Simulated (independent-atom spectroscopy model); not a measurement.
X-ray reflectivity of Al / SiO₂

Simulated: specular X-ray reflectivity by Parratt recursion with Névot-Croce roughness and Henke factors; no beam divergence or background; θ is the grazing angle of incidence, not 2θ. Photon energy 8047.8 eV; layers from the top.

```tsv
layer	density (g/cm³)	thickness (nm)	roughness of its top (nm)
Al	2.37	3.09	0.22
SiO₂	2.2	substrate	0.26
```

(θ (°), log₁₀ R): (0.100, -0.01), (0.150, -0.01), (0.200, -0.03), (0.250, -0.95), (0.300, -1.47), (0.350, -1.82), (0.400, -2.10), (0.450, -2.33), (0.500, -2.53), (0.550, -2.70), (0.600, -2.86), (0.650, -3.01), (0.700, -3.15), (0.750, -3.27), (0.800, -3.39), (0.850, -3.51), (0.900, -3.62), (0.950, -3.72), (1.000, -3.83), (1.050, -3.92), (1.100, -4.02), (1.150, -4.11), (1.200, -4.20), (1.250, -4.29), (1.300, -4.37), (1.350, -4.44), (1.400, -4.52), (1.450, -4.59), (1.500, -4.65), (1.550, -4.71), (1.600, -4.77), (1.650, -4.83), (1.700, -4.88), (1.750, -4.93), (1.800, -4.98), (1.850, -5.03), (1.900, -5.08), (1.950, -5.12), (2.000, -5.17), (2.050, -5.22), (2.100, -5.26), (2.150, -5.31), (2.200, -5.36), (2.250, -5.41), (2.300, -5.46), (2.350, -5.52), (2.400, -5.57), (2.450, -5.62), (2.500, -5.67), (2.550, -5.73), (2.600, -5.78), (2.650, -5.83), (2.700, -5.88), (2.750, -5.93), (2.800, -5.97), (2.850, -6.02), (2.900, -6.06), (2.950, -6.10), (3.000, -6.14), (3.050, -6.18)

The reflectivity stays below one half from 0.25° on. Away from its ends the grid shows no minima deeper than 0.02 in log₁₀ R, and log₁₀ R is -6.2 at 3.05°.
